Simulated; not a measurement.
A starting guess for Te₂Mo:

```xyz
6
Lattice="6.9535 0.0000 0.0000 0.0000 6.9535 0.0000 0.0000 0.0000 4.4781" Properties=species:S:1:pos:R:3 pbc="T T T"
Mo     0.0000     0.0000     0.0000
Mo     3.4767     3.4767     2.2390
Te     2.1205     2.1205     0.0000
Te     5.5973     1.3562     2.2390
Te     1.3562     5.5973     2.2390
Te     4.8329     4.8329     0.0000
```

Q: What pressure and largest force component does DFT-PBE with PAW potentials find here?

A: -11.3 GPa and 0.33 eV/Å.

Q: Cell and atoms are relaxed under the start's symmetry. What changes?

A: The volume shrinks by 25.5 % and the energy changes by -450 meV/atom; space group P4_2/mnm. Structure at the end of this first relaxation, on a coarse k-mesh:
```xyz
6
Lattice="6.6790 0.0000 0.0000 0.0000 6.6790 0.0000 0.0000 0.0000 3.6148" Properties=species:S:1:pos:R:3 pbc="T T T"
Mo     0.0000     0.0000     0.0000
Mo     3.3395     3.3395     1.8074
Te     1.9086     1.9086     0.0000
Te     5.2481     1.4309     1.8074
Te     1.4309     5.2481     1.8074
Te     4.7704     4.7704     0.0000
```

A made-up cell: these elements were put on the sites of a structure type; neither database checked (COD, Materials Project) lists it. It is not the phase usual at ambient conditions (space group No. 194). Symmetry was held in the PBE relaxation; its stability against distortions is not shown here. The run is not spin-polarised. Scalar-relativistic: spin–orbit coupling is off unless named, which matters more the heavier the elements.

Potentials: the later of the program's two PAW sets.
